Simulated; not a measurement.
BaTiO3:
```
BaTiO3
1.0
    0.00000     2.85586    -2.87728
    0.00000     2.85586     2.87728
    3.94014     0.00000     0.00000
Ba Ti O
1 1 3
Cartesian
  0.00000   2.85586  -2.83917
  1.97007   2.85586   0.13283
  1.97007   4.23594   1.33647
  1.97007   1.47578   1.33647
  0.00000   2.85586  -0.08233
```

Relaxed with HSE06. Special points in fractions of this cell's reciprocal vectors: Γ (0.000, 0.000, 0.000); Y (-0.500, 0.500, 0.000); C0 (-0.496, 0.504, 0.000); Σ0 (0.496, 0.496, 0.000); Z (0.000, 0.000, 0.500); A0 (0.496, 0.496, 0.500); E0 (-0.496, 0.504, 0.500); T (-0.500, 0.500, 0.500); S (0.000, 0.500, 0.000); R (0.000, 0.500, 0.500).

Task: List the band energies nearest the valence-band maximum at these points for plane-wave PAW HSE06.

Result: In eV from the valence-band maximum; about four levels below and three above (degenerate sets whole), none deeper than 8.9 eV; points with the same levels are listed once.

| k | below | above |
|---|---|---|
| Γ | -1.26 -0.61 -0.57 -0.49 | 3.90 4.20 4.25 |
| Y | -1.76 -1.00 -0.89 -0.31 | 5.53 5.62 5.88 |
| Z | -1.74 -1.56 -1.36 -1.24 | 4.35 5.45 5.72 |
| A0 | -2.47 -0.27 -0.03 0.00 | 6.11 6.15 6.34 |
| S | -1.91 -1.75 -1.06 -0.85 | 4.15 5.53 5.54 |
| R | -1.87 -1.00 -0.95 -0.05 | 5.59 5.62 6.03 |

Space group Amm2. This is a known low-temperature phase of the composition, computed here at zero pressure and temperature. The HSE06 relaxation kept the symmetry of its start; its stability against distortions is not shown here. The run is not spin-polarised. The hybrid was solved on a coarse mesh, the path and, where they were found, the r²SCAN edge points; its band edges are the extreme levels among these. Scalar-relativistic: spin–orbit coupling is off unless named, which matters more the heavier the elements.

Potentials: the earlier of the program's two PAW sets. The files were generated under PBE; for other functionals the program regenerates the frozen cores, and for LDA and PBEsol the local potential too.
